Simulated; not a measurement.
Kick test of a cell of Ti3Cd

It was reached by relaxing an invented guess, and it needn't be the stable form of this composition.

Method: DFT PBE, scalar-relativistic, plane waves, PAW. Plane waves to 420 eV, a k mesh through Γ of 18×18×6 on the computed 4-atom cell and Gaussian smearing (0.10 eV); no spin polarisation.

The cell below (4 atoms, space group P-6m2 (No. 187)) is relaxed within its symmetry.

```yaml
crystal:
  lattice:
    - [2.96777, 0.00000, 0.00000]
    - [-1.48388, 2.57016, 0.00000]
    - [0.00000, 0.00000, 9.62689]
  atoms:
    - { symbol: Ti, position: [0.00000, 0.00000, 0.50000] }
    - { symbol: Ti, position: [0.66667, 0.33333, 0.26591] }
    - { symbol: Ti, position: [0.66667, 0.33333, 0.73409] }
    - { symbol: Cd, position: [0.00000, 0.00000, 0.00000] }
```

For the test a repeat of it with 8 atoms (edges 2.97, 2.97, 19.25 Å) was strained at random (σ = 1.5 % a component), the atoms were moved at random (σ = 0.05 Å), and all was relaxed again on a coarse 12×12×1 mesh (in the run’s order of axes) with 0.20 eV smearing, with no symmetry imposed.

**Question.** Is the structure stable against such a distortion?

**Answer.** It returns, within 1 meV/atom of the unmoved cell on that mesh and with the same symmetry when read at 0.1 Å (P1 at 0.01 Å, so small strains and shifts remain). So it is stable against the distortions that fit this cell and that this random move excites. Modes that don't fit the cell aren't tested.

Wall times, where recorded: PBE single point (8 atoms), 7.9 s; PBE cell relaxation (2 runs, 4 to 8 atoms), 63 s to 3.1 min each. They ran on one thread of Intel Xeon Platinum 8581C (Emerald Rapids). Launch command: `dft run input.yaml --threads 1 --pin off --max-ram 2560MiB --backend cpu --events-out ev --progress --plain --runs-dir out`. The times give a sense of scale, and aren't a controlled comparison. The hosts were shared, and the program was a development build.
